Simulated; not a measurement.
**ScW: course of a relaxation**

Method: DFT PBEsol, scalar-relativistic, plane waves, PAW. (420 eV cutoff, 16×16×10 k-mesh, Gaussian smearing of 0.10 eV, no spin polarisation)

What was changed in TiW: Ti → Sc on all its sites, cell and atoms relaxed.

Spin–orbit coupling is left out, which can shift energies with elements as heavy as these.

Command:

```bash
dft run input.yaml --threads 1 --pin off --max-ram 1331MiB --backend cpu --events-out ev --progress --plain --runs-dir out
```

Input:

```yaml
crystal:
  lattice:
    - [1.6402296472, -2.2513255593, 0.0]
    - [1.6402296472, 2.2513255593, 0.0]
    - [0.0, 0.0, 4.7483664156]
  atoms:
    - { symbol: Sc, position: [0.0, 0.0, 0.0] }
    - { symbol: W, position: [0.5, 0.5, 0.5] }
basis:
  ecutwfc: 420
kpoints:
  mp_grid: { grid: [16, 16, 10] }
hamiltonian:
  xc: pbesol
scf:
  occupations: { method: gaussian, width: 0.1 }
output:
  forces: true
  stress: true
  eigenvalues: true
relax:
  adjacent_minimum: "off"
  f_tol: 0.01
  max_steps: 60
  cell: { stress_tol: 0.1 }
```

F is the free energy. Steps run on the plane waves of an earlier cell, but the last one, and at times one on the way, on a freshly chosen basis, so a repeated geometry can differ a little in energy.

Steps:

```csv
step,F − F(1) (eV),largest force component (eV/Å),V (Å³/atom),P (GPa)
1,0.0000,0.000,17.534,0.19
2,-0.0010,0.000,17.576,-0.14
3,-0.0011,0.000,17.553,0.07
4,-0.0011,0.000,17.582,-0.17
5,-0.0011,0.000,17.561,0.00
6,-0.0011,0.000,17.561,0.00
```

Relaxed structure:

```xyz
2
Lattice="1.6569 -2.2453 0.0000 1.6569 2.2453 0.0000 0.0000 0.0000 4.7205" Properties=species:S:1:pos:R:3 pbc="T T T"
Sc    0.0000    0.0000    0.0000
W     1.6569    0.0000    2.3602
```

Symmetry: Cmmm, No. 65, orthorhombic system. Conventional cell: a = 3.314 Å, b = 4.491 Å, c = 4.720 Å, α = 90.00°, β = 90.00°, γ = 90.00°. Sc (site symmetry mmm) has 4 Sc at 2.79 Å and 4 W at 2.88 Å as nearest neighbours. Around W (site symmetry mmm) lie 4 W at 2.79 Å and 4 Sc at 2.88 Å.

The run converged. The run took of the order of 100 core-seconds.